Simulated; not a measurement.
# A Sn vacancy and a Te vacancy, 7.03 Å apart at the start in rocksalt SnTe, 62 atoms, charge 0

All numbers below come from an electronic-structure code, DFT, r2SCAN, PAW, plane waves.

The input as it was run:

```yaml
crystal:
  lattice:
    - [12.568998, 0.000000, 0.000000]
    - [0.000000, 12.568998, 0.000000]
    - [0.000000, 0.000000, 12.568998]
  atoms:
    - { symbol: Te, position: [0.248397, 0.002915, 0.000425] }
    - { symbol: Te, position: [0.249043, 0.501681, 0.002428] }
    - { symbol: Te, position: [0.249783, 0.492208, 0.501868] }
    - { symbol: Te, position: [0.750066, 0.002245, 0.999447] }
    - { symbol: Te, position: [0.757053, 0.999812, 0.498768] }
    - { symbol: Te, position: [0.751213, 0.500377, 0.999990] }
    - { symbol: Te, position: [0.747768, 0.498393, 0.499752] }
    - { symbol: Te, position: [0.001671, 0.250760, 0.000575] }
    - { symbol: Te, position: [0.004435, 0.247950, 0.500386] }
    - { symbol: Te, position: [0.998199, 0.749536, 0.996707] }
    - { symbol: Te, position: [0.998322, 0.747432, 0.495341] }
    - { symbol: Te, position: [0.502968, 0.252776, 0.004770] }
    - { symbol: Te, position: [0.506311, 0.257855, 0.505171] }
    - { symbol: Te, position: [0.498325, 0.753052, 0.999248] }
    - { symbol: Te, position: [0.497303, 0.754733, 0.499790] }
    - { symbol: Te, position: [0.995830, 0.998473, 0.245079] }
    - { symbol: Te, position: [0.001746, 0.001781, 0.745624] }
    - { symbol: Te, position: [0.999577, 0.498354, 0.247922] }
    - { symbol: Te, position: [0.000561, 0.500598, 0.748960] }
    - { symbol: Te, position: [0.495589, 0.003653, 0.252024] }
    - { symbol: Te, position: [0.502769, 0.004553, 0.752508] }
    - { symbol: Te, position: [0.499029, 0.502211, 0.253894] }
    - { symbol: Te, position: [0.501621, 0.502850, 0.751727] }
    - { symbol: Te, position: [0.249913, 0.249651, 0.254984] }
    - { symbol: Te, position: [0.253414, 0.254807, 0.756483] }
    - { symbol: Te, position: [0.244992, 0.749946, 0.248574] }
    - { symbol: Te, position: [0.248500, 0.756281, 0.749257] }
    - { symbol: Te, position: [0.752014, 0.249281, 0.251182] }
    - { symbol: Te, position: [0.754416, 0.251273, 0.753238] }
    - { symbol: Te, position: [0.747992, 0.749423, 0.246653] }
    - { symbol: Te, position: [0.750231, 0.752232, 0.748321] }
    - { symbol: Sn, position: [0.997850, 0.998720, 0.993873] }
    - { symbol: Sn, position: [0.006771, 0.995240, 0.492584] }
    - { symbol: Sn, position: [0.999131, 0.499144, 0.998147] }
    - { symbol: Sn, position: [0.996220, 0.496180, 0.498801] }
    - { symbol: Sn, position: [0.500017, 0.001644, 0.004742] }
    - { symbol: Sn, position: [0.509161, 0.009018, 0.506185] }
    - { symbol: Sn, position: [0.499638, 0.503111, 0.002061] }
    - { symbol: Sn, position: [0.253358, 0.253528, 0.006990] }
    - { symbol: Sn, position: [0.261049, 0.244496, 0.508313] }
    - { symbol: Sn, position: [0.249329, 0.749622, 0.995508] }
    - { symbol: Sn, position: [0.247845, 0.732926, 0.494271] }
    - { symbol: Sn, position: [0.750720, 0.251464, 0.001959] }
    - { symbol: Sn, position: [0.752505, 0.253253, 0.501296] }
    - { symbol: Sn, position: [0.746006, 0.748566, 0.996677] }
    - { symbol: Sn, position: [0.740346, 0.743792, 0.497697] }
    - { symbol: Sn, position: [0.243419, 0.994469, 0.250457] }
    - { symbol: Sn, position: [0.257729, 0.007767, 0.749460] }
    - { symbol: Sn, position: [0.252916, 0.495660, 0.254563] }
    - { symbol: Sn, position: [0.254271, 0.505142, 0.749838] }
    - { symbol: Sn, position: [0.742908, 0.997686, 0.247619] }
    - { symbol: Sn, position: [0.753746, 0.999683, 0.747783] }
    - { symbol: Sn, position: [0.743532, 0.497888, 0.252963] }
    - { symbol: Sn, position: [0.746400, 0.500991, 0.746260] }
    - { symbol: Sn, position: [0.999666, 0.249029, 0.250379] }
    - { symbol: Sn, position: [0.002498, 0.251852, 0.749200] }
    - { symbol: Sn, position: [0.993600, 0.745984, 0.245415] }
    - { symbol: Sn, position: [0.997649, 0.748885, 0.744914] }
    - { symbol: Sn, position: [0.500751, 0.255546, 0.256358] }
    - { symbol: Sn, position: [0.503636, 0.258979, 0.750468] }
    - { symbol: Sn, position: [0.496599, 0.746722, 0.252673] }
    - { symbol: Sn, position: [0.498745, 0.748073, 0.744657] }
  symmetry: { detect: false }
kpoints:
  mp_grid: { grid: [1, 1, 1], shift: [0.25, 0.25, 0.25] }
hamiltonian:
  xc: r2scan
scf:
  occupations: { method: fermi_dirac, width: 0.01 }
output:
  forces: true
  eigenvalues: true
  populations: true
  eigenstates: { kpoints: [[0.25, 0.25, 0.25]], e_range: [-6.0, 6.0], localisation: true }
```

Command:

```sh
dft run in.yaml --threads 4 --pin off --max-ram 61750MiB --runs-dir r --events-out ev --progress --plain --backend cuda --devices 0, --max-vram 37GiB
```

Output (machine lines and repeated set-up lines are left out; […] marks rows cut from tables):

```
Pseudopotentials: kind: paw
Functional definition: r2SCAN
  parameter k0 = 0.174
  parameter k1 = 0.065
  parameter a1 = 4.9479
  exchange = r2scan_x(k0 = k0, k1 = k1, a1 = a1)
  correlation = r2scan_c
Crystal: 62 atoms, lattice volume = 1985.647 Å³
Basis set: ecut = 500 eV, 50541 PW (Γ), exchange–correlation on 384×384×384 points (64 copies of the dense FFT grid, shifted against one another)
Bands: 558, of which v1, the nominal top of the filled ones, is band 465 counted from 1 (464 counted from 0)
Symmetry: 1 space group operations
k-points: 1
Non-local potential: Te, projectors of the file, l = 0: 2, l = 1: 2, l = 2: 2, l = 3: 2
Non-local potential: Sn, projectors of the file, l = 0: 2, l = 1: 2, l = 2: 2, l = 3: 2
PAW form: soft (Blöchl's): semilocal exchange-correlation on the pseudo side does not see the compensation charge
PAW frozen core: Te, regenerated for the run's functional (the file was generated under x = pbe(κ = 0.804, μ = 0.2195149727645171), c = pbe(β = 0.06672455060314922))
PAW frozen core: Sn, regenerated for the run's functional (the file was generated under x = pbe(κ = 0.804, μ = 0.2195149727645171), c = pbe(β = 0.06672455060314922))
PAW one-centre angular grid: Te, 590 points (default); XC on 160 Gauss nodes
PAW one-centre angular grid: Sn, 590 points (default); XC on 249 of its mesh's 2787 points in the sphere
Initial density: superposition of atomic densities (neutral atoms: chi_scale 0, normalization atom), corrected by the library's trained network
Initial wavefunctions: pseudopotential atomic-orbital guess
Functional: x = r2scan, c = r2scan; τ floored in thin density (d = 2e-4 eV/Å³)
SCF iter   1: F=—  HF=-404051.361418 eV  |F-HF|=—  |Δ(HF+E_count)|=         —  Δρ=3.78e-3  dr2=3.34e-1  dr2_τ=2.01e-2  ethr=1.77e-3  ⟨swp⟩=6.0  Hψ=2075  notcnv=0  defer=47
preconditioner: auto → Resta (q_TF=auto, 2.404 Å⁻¹)  ε∞=4.1  [insulator: Δε(μ)=0.148 eV  Ē_g=8.380 eV  σ=0.010 eV  W_gap=1.00  n_scr=460 (ndim 8)  ℏωp=14.7 eV  f_vac=0.023  D(μ)=0.25/eV (n_scr^D=0)  ε∞_Penn≈4.1]
SCF iter   2: F=—  HF=-404051.678157 eV  |F-HF|=—  |Δ(HF+E_count)|=   3.17e-1  Δρ=1.93e-3  dr2=1.03e-1  dr2_τ=9.33e-4  ethr=3.59e-5  ⟨swp⟩=3.0  Hψ=971  notcnv=0  defer=83
SCF iter   3: F=—  HF=-404051.685487 eV  |F-HF|=—  |Δ(HF+E_count)|=   7.33e-3  Δρ=1.00e-3  dr2=3.67e-2  dr2_τ=3.30e-4  ethr=1.11e-5  ⟨swp⟩=5.0  Hψ=589  notcnv=0  defer=83
SCF iter   4: F=—  HF=-404051.693734 eV  |F-HF|=—  |Δ(HF+E_count)|=   8.25e-3  Δρ=2.80e-4  dr2=9.56e-3  dr2_τ=5.76e-5  ethr=3.95e-6  ⟨swp⟩=5.0  Hψ=645  notcnv=0  defer=83
SCF iter   5: F=—  HF=-404051.682670 eV  |F-HF|=—  |Δ(HF+E_count)|=   1.11e-2  Δρ=1.16e-4  dr2=3.71e-4  dr2_τ=3.84e-6  ethr=1.03e-6  ⟨swp⟩=2.0  Hψ=578  notcnv=0  defer=83
SCF iter   6: F=—  HF=-404051.683045 eV  |F-HF|=—  |Δ(HF+E_count)|=   3.75e-4  Δρ=4.31e-5  dr2=2.03e-4  dr2_τ=1.31e-6  ethr=3.99e-8  ⟨swp⟩=2.0  Hψ=786  notcnv=0  defer=83
SCF iter   7: F=—  HF=-404051.683030 eV  |F-HF|=—  |Δ(HF+E_count)|=   1.49e-5  Δρ=1.88e-5  dr2=1.33e-5  dr2_τ=2.12e-7  ethr=2.18e-8  ⟨swp⟩=2.0  Hψ=573  notcnv=0  defer=83
SCF iter   8: F=—  HF=-404051.690311 eV  |F-HF|=—  |Δ(HF+E_count)|=   7.28e-3  Δρ=6.06e-6  dr2=3.19e-6  dr2_τ=1.80e-8  ethr=1.43e-9  ⟨swp⟩=2.0  Hψ=868  notcnv=0  defer=83
SCF iter   9: F=—  HF=-404051.690311 eV  |F-HF|=—  |Δ(HF+E_count)|=   1.93e-7  Δρ=2.77e-6  dr2=8.14e-7  dr2_τ=4.30e-9  ethr=3.43e-10  ⟨swp⟩=2.0  Hψ=583  notcnv=0  defer=83
SCF iter  10: F=-404051.690311 eV  HF=-404051.690311 eV  |F-HF|=1.76e-8  |Δ(HF+E_count)|=   2.75e-8  Δρ=1.10e-6  dr2=7.23e-8  dr2_τ=6.64e-10  ethr=1.08e-11  ⟨swp⟩=11.0  Hψ=3094  notcnv=0
SCF 1 converged in 10 iterations: F = -404051.690311 eV  dr2 = 7.23e-8
  greatest PAW one-centre occupation: 0.997 electrons in one spin orbital (limit 2), on the Te atom at site 12 (counted from 0), in its partial waves of l = 2
NSCF: frozen V_eff on 1 k-points
SCF converged after 10 iterations
Free energy (F): -404051.690311 eV
Harris-Foulkes:  -404051.690311 eV  (|F-HF|=1.76e-8)
Internal energy: -404051.690110 eV  (E = F + TS)
E sigma→0 (E₀):  -404051.690211 eV
Entropy (-TS):   -0.000202 eV (-0.003 meV/atom)
Fermi energy:    9.101362 eV
--- Per-component energies (eV) ---
  E_band       = -11933.328128
  E_kinetic    = 11331.983618
  E_local      = -70101.450656  (includes V_loc(G=0)·N_el)
  E_nonlocal   = -10651.085270
  E_hartree    = 43525.465260
  E_xc         = -15216.071905
  E_vxc        = -6727.502756  (∫ρ·V_xc dr)
  E_paw        = -274115.489508  (= ΣΔE_a)
  E_vpaw       = -23251.570774  (= ΣTr[D̂ρ^β])
  E_aug_tail   = -0.001123  (compensation charges beyond the density's cutoff)
  E_vtau       = 415.348769  (kinetic-family band-sum trace: ∫τ·v_τ [+ j·A + Jᵃ·Aᵃ] dr)
  E_ewald      = -88856.665960
  E_core_change = 31.625435  (= ΣΔE_core)
  E_smearing   = -0.000202  (= −TS)
  E_closure    = 0.000000  (closes the sum)
  Σ components = -404051.690311   (vs F -404051.690311, Δ=0.00e0)
--- Forces (eV/Å), atoms counted from 1 ---
  atom   1  Te     0.01513462     0.00480738     0.00503211
  atom   2  Te     0.01061128     0.01145256     0.00652874
  atom   3  Te     0.06007694     0.03518387    -0.00599457
  atom   4  Te    -0.00215510     0.00455002    -0.00055748
  atom   5  Te    -0.00288446     0.00944856     0.01292200
  atom   6  Te    -0.00117395     0.01649738     0.00158322
  atom   7  Te    -0.03226161     0.01473892     0.00557443
  atom   8  Te    -0.00497945     0.01320781     0.00117964
  atom   9  Te    -0.00411667     0.01980102    -0.00083359
  atom  10  Te     0.00003278     0.00486281     0.00977978
  atom  11  Te     0.00609662    -0.00699198     0.01091918
  atom  12  Te     0.00017685     0.01627071     0.00111071
  atom  13  Te     0.00486345     0.03492215     0.00713355
  atom  14  Te     0.02552513    -0.00613718     0.00685674
  atom  15  Te     0.04412553    -0.06159882     0.00361717
  atom  16  Te     0.00868126     0.01538925     0.00712880
  atom  17  Te    -0.01730944     0.00123573     0.02458167
  atom  18  Te     0.01115856     0.00926434     0.00524059
  atom  19  Te    -0.00695273     0.00575637     0.02008192
  atom  20  Te     0.02366855     0.00887852     0.00375140
  atom  21  Te    -0.00469829    -0.00266557     0.01034276
  atom  22  Te     0.01798349     0.00099051     0.03161184
  atom  23  Te     0.00044720    -0.00735879    -0.05002589
  atom  24  Te     0.01957747     0.03901892    -0.00728251
  atom  25  Te     0.00814548     0.00714180     0.00147357
  atom  26  Te     0.01517037     0.00832949     0.01071645
  atom  27  Te     0.00341660    -0.02727207     0.01364721
  atom  28  Te     0.00516033     0.02577402     0.00439680
  atom  29  Te    -0.00053473     0.01420669     0.01025928
  atom  30  Te     0.00411853     0.00219250     0.00304678
  atom  31  Te     0.00189829    -0.01383436     0.01300755
  atom  32  Sn    -0.00595604    -0.00780752    -0.00691040
  atom  33  Sn     0.05662740    -0.01520077    -0.00712802
  atom  34  Sn    -0.00012178    -0.01108375    -0.01408183
  atom  35  Sn    -0.00263181     0.00026172    -0.00494804
  atom  36  Sn    -0.00332873    -0.01114580    -0.00754084
  atom  37  Sn    -0.07699647     0.01304129    -0.00768022
  atom  38  Sn    -0.00568838    -0.00093844     0.00911268
  atom  39  Sn    -0.00664795    -0.00783311    -0.00317002
  atom  40  Sn     0.00761623    -0.05783406    -0.00284207
  atom  41  Sn    -0.00412959    -0.01050465    -0.01021980
  atom  42  Sn    -0.00882153     0.04548962    -0.01944267
  atom  43  Sn    -0.00559583    -0.01586698    -0.01257937
  atom  44  Sn    -0.02908867     0.01586203    -0.00880355
  atom  45  Sn    -0.02016838    -0.00965172    -0.00770514
  atom  46  Sn    -0.03797416    -0.02645933    -0.00906211
  atom  47  Sn    -0.00520593    -0.02780093     0.05410740
  atom  48  Sn     0.01534750    -0.00363421    -0.06411887
  atom  49  Sn    -0.00539918    -0.01733280     0.01752606
  atom  50  Sn     0.02043054     0.00127990    -0.02649124
  atom  51  Sn    -0.01130652    -0.00965546    -0.00958800
  atom  52  Sn     0.00223001     0.00126788     0.00183433
  atom  53  Sn    -0.03463370    -0.00928633     0.02648097
  atom  54  Sn    -0.00712122     0.00154014    -0.02185837
  atom  55  Sn    -0.00680797    -0.01635622     0.00209208
  atom  56  Sn    -0.00345949    -0.00309798    -0.01058772
  atom  57  Sn     0.01595416    -0.00297832     0.01352295
  atom  58  Sn     0.00942390     0.00045272    -0.01947467
  atom  59  Sn    -0.02133700    -0.00606689     0.01575066
  atom  60  Sn    -0.00811893     0.00816223    -0.03945709
  atom  61  Sn    -0.02211643    -0.02004439     0.03223007
  atom  62  Sn    -0.00397392     0.00517473    -0.02579836
  max |Σ_I F_I| component: 1.52e-5 eV/Å
--- Band table (eV) ---
  k-point 0: bands = ["-28.8989", "-28.8847", "-28.8820", "-28.8570", "-28.8522", "-28.8514", "-28.8419", "-28.8255", "-28.8145", "-28.8086", "-28.8041", "-28.8030", "-28.8025", "-28.8006", "-28.8003", "-28.7993", "-28.7991", "-28.7986", "-28.7980", "-28.7945", "-28.7911", "-28.7905", "-28.7889", "-28.7881", "-28.7872", "-28.7862", "-28.7856", "-28.7837", "-28.7820", "-28.7815", "-28.7810", "-28.7 …
--- Löwdin populations: 62 sites ---
  site symbol       q [e]
     0     Te     16.0656
     1     Te     16.0855
     2     Te     16.1006
     3     Te     16.0866
     4     Te     16.0681
     5     Te     16.0759
     6     Te     16.1100
     7     Te     16.0871
     8     Te     16.0950
     9     Te     16.0916
    10     Te     16.0838
    11     Te     16.0941
    12     Te     16.1085
    13     Te     16.0969
    14     Te     16.1349
    15     Te     16.0811
    16     Te     16.0941
    17     Te     16.0900
    18     Te     16.0902
    19     Te     16.0931
    20     Te     16.0768
    21     Te     16.1236
    22     Te     16.1211
    23     Te     16.0835
    24     Te     16.0711
    25     Te     16.0669
    26     Te     16.0858
    27     Te     16.0800
    28     Te     16.0833
    29     Te     16.0836
    30     Te     16.0804
    31     Sn     13.8382
    32     Sn     13.8870
    33     Sn     13.8322
    34     Sn     13.8350
    35     Sn     13.8386
    36     Sn     13.8650
    37     Sn     13.8372
    38     Sn     13.8341
    39     Sn     13.8804
    40     Sn     13.8401
    41     Sn     13.8621
    42     Sn     13.8317
    43     Sn     13.8345
    44     Sn     13.8375
    45     Sn     13.8398
    46     Sn     13.8862
    47     Sn     13.8855
    48     Sn     13.8281
    49     Sn     13.8332
    50     Sn     13.8360
    51     Sn     13.8352
    52     Sn     13.8329
    53     Sn     13.8284
    54     Sn     13.8322
    55     Sn     13.8321
    56     Sn     13.8291
    57     Sn     13.8344
    58     Sn     13.8280
    59     Sn     13.8292
    60     Sn     13.8344
    61     Sn     13.8293
  spilling = 0.002262 (of n_electrons = 930.000000)
```

Total energies depend on the potentials used, so only differences within one code and one set of settings carry meaning.

The atoms are those of an earlier PBEsol relaxation. One k point and one spin start were run, so the state needn't be the lowest, and an added charge can sit in a band of the host.

Time: 16 s of wall time on one NVIDIA H100 with 4 processor threads, on a host shared with other runs; peak host memory 4.6 GiB.
